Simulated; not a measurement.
Be2C:
```cif
data_CBe2
_chemical_formula_sum 'Be2 C1'
_space_group_name_H-M_alt 'P 1'
_space_group_IT_number 1
_cell_length_a 3.05541
_cell_length_b 3.05541
_cell_length_c 3.05541
_cell_angle_alpha 60.000
_cell_angle_beta 60.000
_cell_angle_gamma 60.000
loop_
_space_group_symop_operation_xyz
  'x, y, z'
loop_
_atom_site_label
_atom_site_type_symbol
_atom_site_fract_x
_atom_site_fract_y
_atom_site_fract_z
_atom_site_occupancy
Be1 Be 0.75000 0.75000 0.75000 1
Be2 Be 0.25000 0.25000 0.25000 1
C1 C 0.00000 0.00000 0.00000 1
```

This is the r²SCAN-relaxed structure.

**Question.** All from r²SCAN in a plane-wave PAW code, unless another level is named. Give the zero-point energy.

**Answer.** 116.2 meV/atom.

**Question.** Give the bulk modulus (Birch–Murnaghan fit).

**Answer.** 207 GPa.

**Question.** Next, the elastic constants (relaxed ions, GPa)?

**Answer.** C11 = 606, C12 = 7.4, C44 = 211.

Space group Fm-3m (fluorite or antifluorite type). Symmetry was held in the r²SCAN relaxation; phonons on a q-mesh show no instability.

Potentials: the later of the program's two PAW sets.
